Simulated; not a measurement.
InGaSbAs:
```
CELL_PARAMETERS angstrom
      4.35771     0.00000     0.00000
      0.00000     4.39128     0.00000
      0.00000     0.00000     6.23189
ATOMIC_POSITIONS crystal
  In 0.00000 0.00000 0.98286
  As 0.00000 0.50000 0.73401
  Ga 0.50000 0.50000 0.51610
  Sb 0.50000 0.00000 0.27000
```

Relaxed with PBE. Special points in fractions of this cell's reciprocal vectors: Γ (0.000, 0.000, 0.000); X (0.500, 0.000, 0.000); S (0.500, 0.500, 0.000); Y (0.000, 0.500, 0.000); Z (0.000, 0.000, 0.500); U (0.500, 0.000, 0.500); R (0.500, 0.500, 0.500); T (0.000, 0.500, 0.500).

Task: List the band energies nearest the Fermi level at these points for PBE in a plane-wave PAW code.

Result: In eV from the Fermi level; about four levels below and three above (degenerate sets whole), none deeper than 8.9 eV; points with the same levels are listed once.

```csv
k,below,above
Γ,-2.47 -0.76 -0.23 -0.16,0.04 1.24 1.59
X,-3.02 -2.86 -1.37 -1.10,1.95 2.03 4.24
S,-2.55 -2.54 -2.28 -2.26,1.14 1.20 1.43
Y,-3.13 -2.79 -1.80 -0.51,1.20 2.93 4.11
Z,-2.13 -1.87 -1.33 -0.92,1.23 1.63 2.36
U,-1.31 -1.16 -1.13 -1.05,0.19 0.48 3.85
R,-3.12 -3.02 -2.93 -2.89,3.43 3.49 3.94
T,-1.20 -1.14 -0.40 -0.16,1.01 3.62 3.95
```

Space group Pmm2. The start of the workflow was typed in or built on a structure type; neither database checked (COD, Materials Project) lists it. Its standing as an ambient phase is unchecked. The PBE relaxation kept the symmetry of its start; whether a distortion lowers the energy is not shown. The Fermi level of a semimetal is unsure by some 0.05 eV on such meshes. Spin–orbit coupling is left out wherever it is not named.

Potentials: the earlier of the program's two PAW sets.
